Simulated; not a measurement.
Consider the following.

AlRu:
Space group Cmcm (No. 63); a = 2.9481 Å, b = 9.0851 Å, c = 4.0888 Å, α = 90.00°, β = 90.00°, γ = 90.00°

| atom | site | symmetry | x | y | z |
|---|---|---|---|---|---|
| Al | 4c | m2m | 0.0000 | 0.4071 | 0.2500 |
| Ru | 4c | m2m | 0.0000 | 0.1367 | 0.2500 |
(The calculation used a cell of 4 atoms; values per cell refer to that cell.)

This is the PBEsol-relaxed structure.

All from PBEsol (plane waves, PAW), unless another level is named. Give the highest zone-centre frequency.

412 cm⁻¹.

What about the bulk modulus (Birch–Murnaghan fit)?

196 GPa.

The start of the workflow was typed in or built on a structure type; neither database checked (COD, Materials Project) lists it. COD files the formula under space group No. 221. Its standing as an ambient phase is unchecked. The cell was relaxed with PBEsol under the symmetry of its start; whether a distortion lowers the energy is not shown. The run is not spin-polarised. As this level gives no gap, phonon frequencies hold no LO–TO term and depend on the k-mesh and smearing (Fermi–Dirac, 0.1 eV here). Axis ratios of metals converge slowly with the k-mesh, so a and c are less sure than the volume.

Potentials: the earlier of the program's two PAW sets. The files were generated under PBE; for other functionals the program regenerates the frozen cores, and for LDA and PBEsol the local potential too.
